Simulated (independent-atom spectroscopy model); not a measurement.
# X-ray reflectivity of CaF₂ / Co / InSb / Si / SiO₂

Calculated: specular X-ray reflectivity by Parratt recursion with Névot-Croce roughness and Henke factors; no beam divergence or background; θ is the grazing angle of incidence, not 2θ. Photon energy 6930.3 eV; layers from the top.

```tsv
layer	density (g/cm³)	thickness (nm)	roughness of its top (nm)
CaF₂	2.98	5.67	0.53
Co	8.77	15.7	0.15
InSb	5.47	3.09	0.54
Si	2.23	6.95	0.54
SiO₂	2.2	substrate	0.42
```

(θ (°), log₁₀ R): (0.090, -0.01), (0.130, -0.02), (0.170, -0.02), (0.210, -0.03), (0.250, -0.03), (0.290, -0.04), (0.330, -0.05), (0.370, -0.07), (0.410, -0.11), (0.450, -0.21), (0.490, -0.58), (0.530, -1.72), (0.570, -2.29), (0.610, -1.65), (0.650, -1.55), (0.690, -1.71), (0.730, -2.12), (0.770, -2.54), (0.810, -2.33), (0.850, -2.15), (0.890, -2.17), (0.930, -2.29), (0.970, -2.44), (1.010, -2.59), (1.050, -2.77), (1.090, -2.98), (1.130, -3.10), (1.170, -3.08), (1.210, -3.06), (1.250, -3.16), (1.290, -3.37), (1.330, -3.72), (1.370, -4.27), (1.410, -5.82), (1.450, -4.46), (1.490, -3.76), (1.530, -3.45), (1.570, -3.34), (1.610, -3.42), (1.650, -3.71), (1.690, -4.22), (1.730, -4.10), (1.770, -3.68), (1.810, -3.51), (1.850, -3.52), (1.890, -3.71), (1.930, -4.07), (1.970, -4.50), (2.010, -4.41), (2.050, -4.16)

The reflectivity stays below one half from 0.49° on. Away from its ends the grid shows 6 minima deeper than 0.02 in log₁₀ R, and log₁₀ R is -4.2 at 2.05°.
